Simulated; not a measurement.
Input:

SiRu₂:
```
SiRu2
1.0
    3.71211     0.00000     0.00000
    0.00000     3.71211     0.00000
    0.00000     0.00000     5.91397
Ru Si
4 2
Direct
  0.00000   0.00000   0.00000
  0.50000   0.50000   0.00000
  0.50000   0.00000   0.33524
  0.00000   0.50000   0.66476
  0.50000   0.00000   0.72619
  0.00000   0.50000   0.27381
```

This is the PBEsol-relaxed structure.

All from DFT-PBEsol with PAW potentials, unless another level is named. Predict the bulk modulus (Birch–Murnaghan fit).

256 GPa.

What about the highest zone-centre frequency?

446 cm⁻¹.

Space group P4/nmm. A made-up cell: these elements were put on the sites of a structure type; neither database checked (COD, Materials Project) lists it. Its standing as an ambient phase is unchecked. The PBEsol relaxation kept the symmetry of its start; of distortions, only those at the zone centre were tested. No spin polarisation was allowed. As this level gives no gap, phonon frequencies hold no LO–TO term and depend on the k-mesh and smearing (Fermi–Dirac, 0.1 eV here).

Potentials: the earlier of the program's two PAW sets. The files were generated under PBE; for other functionals the program regenerates the frozen cores, and for LDA and PBEsol the local potential too.
